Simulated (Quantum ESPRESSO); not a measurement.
Tl$_{4}$BrCl$_{3}$ (changed cell): field gradients at the nuclei

```xyz
8
Lattice="6.5775 0.0000 0.0000 0.0000 6.5775 0.0000 0.0000 0.0000 6.5775" Properties=species:S:1:pos:R:3 pbc="T T T"
Tl     0.0000     0.0000     0.0000
Br     3.2888     0.0000     0.0000
Tl     0.0000     3.2888     3.2888
Cl     3.2888     3.2888     3.2888
Tl     3.2888     0.0000     3.2888
Cl     0.0000     0.0000     3.2888
Tl     3.2888     3.2888     0.0000
Cl     0.0000     3.2888     0.0000
```
The cell was made here from a computed Materials Project entry: one of 4 Cl replaced by Br, cell and atoms relaxed (PBE without dispersion, pw.x of a modified build of Quantum ESPRESSO, symmetry kept). The parent is TlCl in Fm-3m; whether this form has been observed was not checked. The swapped cell is a model, not a known phase. Stability against distortions was not tested.

Computed: field gradients by a PBE PAW density (pw.x of Quantum ESPRESSO, JTH datasets) with the all-electron reconstruction of Petrilli and co-workers, 25 Ha, k-mesh 4×4×4 through Γ.

| site | site symmetry | Vzz (10²¹ V/m²) | η_Q | ∣C_Q∣ (MHz) |
|---|---|---|---|---|
| Tl1 (atoms 1, 5, 7) | 4/mmm | -4.76 | 0.00 | – |
| Br (atom 2) | m-3m | 0 | – | 0 (⁷⁹Br) |
| Tl2 (atom 3) | m-3m | 0 | – | – |
| Cl (atoms 4, 6, 8) | 4/mmm | under 0.2 | – | under 0.38 (³⁵Cl) |

Quadrupole moments taken as inputs (sizes, barn, from the tables of PySCF and pymatgen): ⁷⁹Br 0.313, ³⁵Cl 0.0817.

Convention: |Vzz| is the largest principal value, η_Q = (Vxx − Vyy)/Vzz, |C_Q| = |eQVzz/h|. Cores are frozen. Tl had no test against all-electron runs. Spin–orbit coupling is left out, a limit on Tl.
